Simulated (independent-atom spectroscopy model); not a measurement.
Simulated characterisation of CeCo₃B₂

Density 8.342 g/cm³ (from a cell in the Crystallography Open Database); formula mass 339 g/mol; mass fractions Ce 41.4 %, Co 52.2 %, B 6.4 %.

**Photoelectron survey.** Simulated survey. Each area is atoms × Dirac-Hartree-Slater cross section × dipole angular factor (unpolarised light) × TPP-2M mean free path, with flat transmission and tabulated elemental binding energies, so there are no chemical shifts. The TPP-2M gap parameter is set to 0, which shortens the paths if the solid is an insulator. Listed are full shells bound by more than 14 eV, with kinetic energy above 150 eV and area above 1 % of the strongest (a doublet is listed only if both partners pass the cuts on binding and kinetic energy, and then whole if its stronger partner passes 1 %); Auger lines and the 2s levels of N, O and F are left out, and shallow levels are bands in real solids.

Conditions: photon energy 1486.7 eV, 60° between source and analyser.

```
binding energy (eV)  assignment  relative intensity
               17.0    Ce 5p3/2                 2.3
               19.8    Ce 5p1/2                 1.1
               37.8       Ce 5s                 1.2
               58.9    Co 3p3/2                17.4
               59.9    Co 3p1/2                 9.0
              101.0       Co 3s                11.3
              109.0       Ce 4d                31.0
              188.0        B 1s                 4.2
              206.5    Ce 4p3/2                12.9
              223.2    Ce 4p1/2                 6.2
              291.0       Ce 4s                 5.1
              778.1    Co 2p3/2               100.0
              793.2    Co 2p1/2                50.9
              883.8    Ce 3d5/2                70.5
              902.4    Ce 3d3/2                47.6
              925.1       Co 2s                35.2
             1187.0    Ce 3p3/2                19.4
             1274.0    Ce 3p1/2                 7.1
```

**Photon attenuation.** Calculated by the mixture rule from the Elam, Ravel and Sieber tables (narrow beam).

```tsv
hν (keV)	μ/ρ (cm²/g)	half-value layer (mm)	photo (%)	coherent (%)	incoherent (%)
8.048	319.4	0.00260	99.2	0.8	0.0
20	28.37	0.0293	96.5	3.1	0.4
62.2	4.192	0.198	93.2	3.9	3.0
80	2.169	0.383	89.5	4.9	5.7
100	1.227	0.677	84.4	5.8	9.8
122.1	0.7542	1.10	77.9	6.7	15.4
146	0.5018	1.66	70.4	7.2	22.4
150	0.4732	1.76	69.1	7.3	23.6
276	0.1640	5.07	35.6	6.8	57.6
511	0.09022	9.21	12.8	3.8	83.5
```

**X-ray optical constants.** Computed refractive index n = 1 − δ + iβ (Henke tables, independent atoms, no near-edge structure). The attenuation length counts photoabsorption alone, and no critical angle is given where β exceeds 0.3 δ.

| hν (eV) | δ | β | attenuation length (μm) | critical angle (°) |
| --- | --- | --- | --- | --- |
| 128 | 4.263e-02 | 7.183e-02 | 0.0107 | – |
| 168 | 3.028e-02 | 1.224e-02 | 0.0480 | – |
| 183.3 | 2.322e-02 | 8.865e-03 | 0.0607 | – |
| 676.8 | 1.655e-03 | 3.761e-04 | 0.388 | 3.30 |
| 1330 | 7.631e-04 | 3.280e-04 | 0.226 | – |
| 1486.7 | 6.306e-04 | 2.314e-04 | 0.287 | – |
| 4510.8 | 7.088e-05 | 4.615e-06 | 4.74 | 0.682 |
| 6930.3 | 2.944e-05 | 3.054e-06 | 4.66 | 0.440 |
| 8047.8 | 2.212e-05 | 3.282e-06 | 3.74 | 0.381 |
| 18700 | 4.384e-06 | 1.455e-07 | 36.3 | 0.170 |

The total electron density is 2.21 per Å³.
